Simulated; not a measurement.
SiO₂:
Space group P3₁21 (No. 152); a = 5.021 Å, b = 5.021 Å, c = 5.510 Å, α = 90.00°, β = 90.00°, γ = 120.00°

```csv
atom,site,symmetry,x,y,z
Si,3a,.2.,0.5234,0.5234,0.0000
O,6c,1,0.4145,0.2557,0.2054
```

Relaxed at zero pressure with DFT-PBE with PAW potentials.

**Question.** The volume is lowered by 6 % and shape and atoms relax at that volume. What pressure results, and how do the axes share the change?

**Answer.** 2.3 GPa; a -2.2 %, b -2.2 %, c -1.7 %; the energy rises by 5 meV/atom.

**Question.** The gap sampled on the k-mesh is 5.69 eV before. And after?

**Answer.** 5.86 eV.

**Question.** Give the new structure.

**Answer.** 
Space group P3₁21 (No. 152); a = 4.9102 Å, b = 4.9102 Å, c = 5.4165 Å, α = 90.00°, β = 90.00°, γ = 120.00°

```tsv
atom	site	symmetry	x	y	z
Si	3a	.2.	0.5342	0.5342	0.0000
O	6c	1	0.4099	0.2746	0.2207
```

The phase is kept; no other phase was compared at this pressure.

Space group P3_121. Symmetry was held in the PBE relaxation.

Potentials: the earlier of the program's two PAW sets.
